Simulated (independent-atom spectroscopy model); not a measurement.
Angle-resolved photoemission from 0.65 nm C on SrTiO₃

Calculated: angle-resolved photoelectron peak ratio of a uniform film on a substrate, with effective attenuation lengths from TPP-2M inelastic mean free paths (nominal band gaps) corrected for elastic scattering by the single-scattering albedo, Dirac-Hartree-Slater cross sections, magic-angle geometry in the dipole approximation. Angles are from the surface normal. Film C (2.01 g/cm³) on SrTiO₃ (5.12 g/cm³), photon energy 1253.6 eV, peaks C 1s (film) and O 1s (substrate).

Attenuation lengths: 2.42 nm for the film peak in the film, 1.89 nm for the substrate peak in the film and 1.25 nm in the substrate.

The ratio is R = R∞·[1 − exp(−d/(L_f cos θ))]/exp(−d/(L_s cos θ)), with L_f and L_s the first two lengths and R∞ = 1.344 the ratio of the bulk signals, which holds the third.

| emission angle (°) | film/substrate ratio |
| --- | --- |
| 0 | 0.447 |
| 10 | 0.456 |
| 20 | 0.483 |
| 30 | 0.534 |
| 40 | 0.624 |
| 45 | 0.692 |
| 50 | 0.785 |
| 55 | 0.917 |
